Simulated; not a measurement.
# How far is this TaAs from the hull?

These are results of DFT PBE, scalar-relativistic, plane waves, PAW, not measurements. All cells share a 420 eV cutoff and Γ-centred k meshes spaced at most about 0.3 Å⁻¹ (about 0.25 or finer for metals, 2π included). No spin polarisation.

Energies over the elements count from the elements' standard structures at the same level, with no fitted energy shifts.

All energies are static (0 K, no zero-point motion). These runs have no spin–orbit coupling, which can matter for Ta. The reference form of As is held partly by dispersion forces, which this level lacks.

The competitors are the elements and 4 reference phases of this chemical system (from databases or known types: Ta3As, Ta5As4, TaAs, TaAs2), relaxed at the same level; other known phases may be missing.

The candidate was reached from: random cell.

```cif
data_structure
_symmetry_space_group_name_H-M 'P 1'
_symmetry_Int_Tables_number 1
_cell_length_a 3.2147
_cell_length_b 3.2147
_cell_length_c 3.2147
_cell_angle_alpha 90.000
_cell_angle_beta 90.000
_cell_angle_gamma 90.000
_cell_volume 33.22
loop_
_atom_site_label
_atom_site_type_symbol
_atom_site_fract_x
_atom_site_fract_y
_atom_site_fract_z
_atom_site_occupancy
Ta1 Ta 0.50000 0.50000 0.50000 1
As1 As 0.00000 0.00000 0.00000 1
```

Question: Is it stable, and against what?

Answer: Not the lowest form: another structure of the same formula lies lower. Its formation energy is -0.267 eV/atom. The lowest competing phase at this composition is this:

| phase | space group | source | share of atoms | ΔE_f (eV/atom) |
| --- | --- | --- | --- | --- |
| TaAs | I4_1md (No. 109) | Materials Project | 1.0000 | -0.546 |

The candidate lies 0.28 eV/atom above this phase. The candidate matches no cell in the subsets of the Crystallography Open Database and the Materials Project at hand. A phase this far over the hull is unlikely to be made. It has the caesium chloride type.
